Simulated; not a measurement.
A starting guess for RhPb:

```xyz
2
Lattice="3.5583 0.0000 0.0000 0.0000 3.5583 0.0000 0.0000 0.0000 3.5583" Properties=species:S:1:pos:R:3 pbc="T T T"
Pb     0.0000     0.0000     0.0000
Rh     1.7791     1.7791     1.7791
```

Q: What pressure does PBEsol (plane waves, PAW) find here?

A: -16.0 GPa.

Q: Cell and atoms are relaxed under the start's symmetry. What changes?

A: The volume shrinks by 18.7 % and the energy changes by -263 meV/atom; space group Pm-3m. Structure at the end of this first relaxation, on a coarse k-mesh:
```xyz
2
Lattice="3.3213 0.0000 0.0000 0.0000 3.3213 0.0000 0.0000 0.0000 3.3213" Properties=species:S:1:pos:R:3 pbc="T T T"
Pb     0.0000     0.0000     0.0000
Rh     1.6607     1.6607     1.6607
```

The cell is a constructed one: a structure type filled with these elements; neither database checked (COD, Materials Project) lists it. COD files the formula under space group No. 191. Whether it is the stable phase at ambient conditions was not checked. The PBEsol relaxation kept the symmetry of its start; whether a distortion lowers the energy is not shown. No spin polarisation was allowed. Scalar-relativistic: spin–orbit coupling is off unless named, which matters more the heavier the elements.

Potentials: the earlier of the program's two PAW sets. The files were generated under PBE; for other functionals the program regenerates the frozen cores, and for LDA and PBEsol the local potential too.
